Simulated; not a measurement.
Computed with an electronic-structure code, DFT PBE, scalar-relativistic, plane waves, PAW. Each cell gets a short relaxation within its symmetry: 420 eV, a coarse mesh through Γ, smearing of 0.2 eV, at most 16 steps to 0.08 eV/Å and 0.8 GPa. No spin polarisation. Energies are free energies per atom, good to about 0.1 eV/atom between metallic cells, end volumes are rough, and groups of ends are read at 0.1 Å.

Two trial cells of TaSi4W, not yet relaxed:

A.

```yaml
crystal:
  lattice:
    - [3.24652, -3.65131, 0.00000]
    - [3.24652, 3.65131, 0.00000]
    - [0.00000, 0.00000, 4.08613]
  atoms:
    - { symbol: Ta, position: [0.50000, 0.50000, 0.00000] }
    - { symbol: Si, position: [0.00000, 0.50000, 0.72025] }
    - { symbol: Si, position: [0.50000, 0.00000, 0.27975] }
    - { symbol: Si, position: [0.00000, 0.50000, 0.27975] }
    - { symbol: Si, position: [0.50000, 0.00000, 0.72025] }
    - { symbol: W, position: [0.00000, 0.00000, 0.50000] }
```

B.

```yaml
crystal:
  lattice:
    - [4.07403, 0.00000, 0.00000]
    - [0.00000, 4.07403, 0.00000]
    - [0.00000, 0.00000, 6.91093]
  atoms:
    - { symbol: Ta, position: [0.50000, 0.50000, 0.76208] }
    - { symbol: Si, position: [0.00000, 0.50000, 0.48852] }
    - { symbol: Si, position: [0.50000, 0.00000, 0.48852] }
    - { symbol: Si, position: [0.00000, 0.50000, 0.03546] }
    - { symbol: Si, position: [0.50000, 0.00000, 0.03546] }
    - { symbol: W, position: [0.50000, 0.50000, 0.31084] }
```

Problem. Compare their energies before and after the relaxation.

Solution. As given, B is lower by 1.05 eV/atom. Relaxed, A is lower by 0.43 eV/atom, so the order turns round. A goes from Cmmm at 16.1 Å³/atom to Cmmm at 15.8 Å³/atom and gains 1.64 eV/atom. B goes from P4mm at 19.1 Å³/atom to P4/mmm at 17.4 Å³/atom and gains 0.16 eV/atom. The closest pair in A goes from Si–Si at 1.80 Å to Si–Si at 2.45 Å. The closest pair in B goes from Si–W at 2.38 Å to Si–W at 2.50 Å. At the end: counting Si atoms around Ta and W (those within 1.25 times the shortest such distance or 1.15 times the sum of covalent radii), A and B both have Ta 8, W 8. A holds Si–Si nets (shortest 2.45 Å); in B the shortest Si–Si distance is 2.86 Å. The lowest end among all the guesses of this search lies 0.23 eV/atom under the better of the two.

These runs have no spin–orbit coupling, which can matter for Ta and W.

Run times: of two of the runs behind this (PBE cell relaxation; inputs of 6 atoms), the shorter needed 26 s of wall time and the longer 39 s, on one thread of Intel Xeon at 2.7 GHz. Launch command: `dft run input.yaml --threads 1 --pin off --max-ram 2560MiB --backend cpu --events-out ev --progress --plain --runs-dir out`. The hosts were shared, and the program was a development build.
